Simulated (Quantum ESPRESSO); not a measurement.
## Electric field gradients in CaMg(HBr)$_{2}$ (changed cell)

```xyz
6
Lattice="3.6487 0.0000 0.0000 0.0000 3.6487 0.0000 0.0000 0.0000 9.2077" Properties=species:S:1:pos:R:3 pbc="T T T"
Mg     0.0000     1.8244     1.1712
Ca     1.8244     0.0000     7.9695
H      1.8244     1.8244     0.0816
H      0.0000     0.0000     0.0816
Br     0.0000     1.8244     6.5144
Br     1.8244     0.0000     2.5974
```
The cell was made here from a computed Materials Project entry: one of 2 Ca replaced by Mg, cell and atoms relaxed (PBE without dispersion, pw.x of a modified build of Quantum ESPRESSO, symmetry kept). The parent is CaHBr in P4/nmm; whether this form has been observed was not checked. The swapped cell is a model, not a known phase. Stability against distortions was not tested. The layers lie 3.9 Å apart; this gap hangs on dispersion, and neither it nor the stacking was checked against the measured crystal.

Computed: field gradients by a PBE PAW density (pw.x of Quantum ESPRESSO, JTH datasets) with the all-electron reconstruction of Petrilli and co-workers, 30 Ha, k-mesh 6×6×3 through Γ.

```csv
site,site symmetry,Vzz (a.u.),η_Q,∣C_Q∣ (MHz)
Mg (atom 1),4mm,0.058,0.00,2.71 (²⁵Mg)
Ca (atom 2),4mm,0.128,0.00,1.23 (⁴³Ca)
"H (atoms 3, 4)",2mm,under 0.02,–,under 0.013 (²H)
Br1 (atom 5),4mm,under 0.02,–,under 1.5 (⁷⁹Br)
Br2 (atom 6),4mm,-0.707,0.00,52.0 (⁷⁹Br)
```

Quadrupole moments taken as inputs (sizes, barn, from the tables of PySCF and pymatgen): ²⁵Mg 0.199, ⁴³Ca 0.0408, ²H 0.00286, ⁷⁹Br 0.313.

Convention: |Vzz| is the largest principal value, η_Q = (Vxx − Vyy)/Vzz, |C_Q| = |eQVzz/h|. Cores are frozen. Against all-electron runs on small test molecules, this scheme's |Vzz| missed by −5 % on Br. Mg, Ca had no test against all-electron runs.
